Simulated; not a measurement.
Relaxed-ion elastic tensor of CsGeI3 in space group R3m (No. 160; Cs on 3a, Ge on 3a, I on 9b) in GPa (Voigt order), the unnamed program at the PBEsol level (PAW); density 4.87 g/cm³, 39.97 Å³ per atom.

```
32.4  10.1   9.3   1.9   0.0   0.0
10.1  32.4   9.3  -1.9   0.0   0.0
 9.3   9.3  20.8   0.0   0.0   0.0
 1.9  -1.9   0.0   8.0   0.0   0.0
 0.0   0.0   0.0   0.0   8.0   1.9
 0.0   0.0   0.0   0.0   1.9  11.2
```

Q: Is the crystal mechanically stable?

A: Yes: the smallest eigenvalue of C is 7.1 GPa.

Q: Work out the Voigt, Reuss and Hill averages.

A: K_V = 15.9, K_R = 15.2, K_H = 15.5; G_V = 9.2, G_R = 8.6, G_H = 8.9 GPa.

Q: Give Young's modulus, Poisson's ratio, Pugh's ratio and the universal anisotropy index.

A: E = 9KG/(3K + G) = 22.4 GPa; ν = 0.26; K/G = 1.75 (near the Pugh limit of 1.75, no verdict); A_U = 5G_V/G_R + K_V/K_R − 6 = 0.41.

Q: Estimate the sound speeds and the Debye temperature.

A: v_l = √((K + 4G/3)/ρ) = 2370 m/s, v_t = √(G/ρ) = 1350 m/s, mean 1500 m/s; Θ = (h/k)(3n/4πV)^(1/3) v_m = 131 K.

Q: How much does each axis shrink under pressure?

A: Linear compressibilities β_i = Σ_j S_ij (j = 1 to 3): x 16, y 16, z 34 per TPa.

The first step of the workflow began from a Materials Project structure, measured or hypothetical; the Crystallography Open Database files this formula in space group No. 160, but the cells were not matched. Its standing as an ambient phase is unchecked. Symmetry was held in the PBEsol relaxation; whether a distortion lowers the energy is not shown. Spin–orbit coupling is left out wherever it is not named.

Potentials: the later of the program's two PAW sets.
